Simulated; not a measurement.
# Vacancy on the H site of ThH2

Computed with an electronic-structure code (plane waves, PAW, 420 eV cutoff): PBE, scalar-relativistic, no spin polarisation, Γ-centred 3×3×3 mesh, 0.05 eV Gaussian smearing; PAW files: the program's generated set soft_2.

The start was a prototype's sites filled with these elements; the Crystallography Open Database holds the compound in this structure.

One H atom is removed from a 2×2×2 supercell (24 sites) at the volume of the relaxed crystal; the cell stays neutral and its atoms are relaxed. The perfect supercell:

```yaml
crystal:
  lattice:
    - [-4.07202, 4.07202, 4.89453]
    - [4.07202, -4.07202, 4.89453]
    - [4.07202, 4.07202, -4.89453]
  atoms:
    - { symbol: Th, position: [0.00000, 0.00000, 0.00000] }
    - { symbol: H, position: [0.37500, 0.12500, 0.25000] }
    - { symbol: H, position: [0.12500, 0.37500, 0.25000] }
    - { symbol: Th, position: [0.00000, 0.00000, 0.50000] }
    - { symbol: H, position: [0.37500, 0.12500, 0.75000] }
    - { symbol: H, position: [0.12500, 0.37500, 0.75000] }
    - { symbol: Th, position: [0.00000, 0.50000, 0.00000] }
    - { symbol: H, position: [0.37500, 0.62500, 0.25000] }
    - { symbol: H, position: [0.12500, 0.87500, 0.25000] }
    - { symbol: Th, position: [0.00000, 0.50000, 0.50000] }
    - { symbol: H, position: [0.37500, 0.62500, 0.75000] }
    - { symbol: H, position: [0.12500, 0.87500, 0.75000] }
    - { symbol: Th, position: [0.50000, 0.00000, 0.00000] }
    - { symbol: H, position: [0.87500, 0.12500, 0.25000] }
    - { symbol: H, position: [0.62500, 0.37500, 0.25000] }
    - { symbol: Th, position: [0.50000, 0.00000, 0.50000] }
    - { symbol: H, position: [0.87500, 0.12500, 0.75000] }
    - { symbol: H, position: [0.62500, 0.37500, 0.75000] }
    - { symbol: Th, position: [0.50000, 0.50000, 0.00000] }
    - { symbol: H, position: [0.87500, 0.62500, 0.25000] }
    - { symbol: H, position: [0.62500, 0.87500, 0.25000] }
    - { symbol: Th, position: [0.50000, 0.50000, 0.50000] }
    - { symbol: H, position: [0.87500, 0.62500, 0.75000] }
    - { symbol: H, position: [0.62500, 0.87500, 0.75000] }
```

Question: What does it cost to form the vacancy, with the atom put into elemental H in its standard state?

Answer: 1.02 eV. So small a cell and so coarse a mesh can leave errors of tenths of an eV, and no corrections are included, none for zero-point energy, none for the binding of the gas molecule. The vacancy's nearest images are 7.6 Å away.

The relaxed cell with the vacancy (pressure -0.1 GPa against 0.1 GPa without it; gap zero (metallic) against zero (metallic)):

```
CELL_PARAMETERS angstrom
-4.07202 4.07202 4.89453
4.07202 -4.07202 4.89453
4.07202 4.07202 -4.89453
ATOMIC_POSITIONS crystal
Th 0.00065 0.00088 0.00022
H 0.37486 0.12486 0.24972
H 0.12456 0.37456 0.25000
Th 0.99912 0.99935 0.49978
H 0.37428 0.12428 0.75000
H 0.12427 0.37427 0.74854
Th 0.00240 0.50055 0.00185
H 0.12427 0.87573 0.25000
Th 0.00065 0.50043 0.49978
H 0.37486 0.62514 0.75000
H 0.12500 0.87500 0.75000
Th 0.49957 0.99935 0.00022
H 0.87500 0.12500 0.25000
H 0.62573 0.37427 0.25000
Th 0.49945 0.99760 0.49815
H 0.87514 0.12486 0.75000
H 0.62500 0.37500 0.75000
Th 0.49945 0.50130 0.00185
H 0.87514 0.62514 0.25028
H 0.62544 0.87544 0.25000
Th 0.49870 0.50055 0.49815
H 0.87572 0.62572 0.75000
H 0.62573 0.87573 0.75146
```

Question: Atom 3 (H) hops into the vacancy (2.45 Å between the ideal sites). What barrier does a climbing-image nudged elastic band with 3 inner images give?

Answer: 0.78 eV, with the band's forces under the loose tolerance of 0.08 eV/Å after 5 iterations. Energies along the band (eV): 0.00, 0.34, 0.78, 0.34, 0.00.

Question: With an assumed attempt frequency of 10¹³ s⁻¹, how often would the atom hop at 300 K and at 1000 K?

Answer: Rate = ν exp(−E/k_BT): at 300 K, exp(−0.78/0.0259) gives about 8 × 10⁻¹ s⁻¹, at 1000 K, exp(−0.78/0.0862) gives about 1 × 10⁹ s⁻¹. An error of 0.1 eV in the barrier changes the rate at 300 K by a factor of about 50. For hydrogen, zero-point energy and tunnelling, left out here, change this further.

Run time of the band: 2.7 min on 8 threads of Arm Neoverse V2, with other jobs on the host, peak memory 2.4 GiB.

These numbers lack spin–orbit coupling. The cell is a metal with an odd number of electrons, and spin polarisation wasn't tried. The k-mesh is coarse, so small energy differences aren't converged.
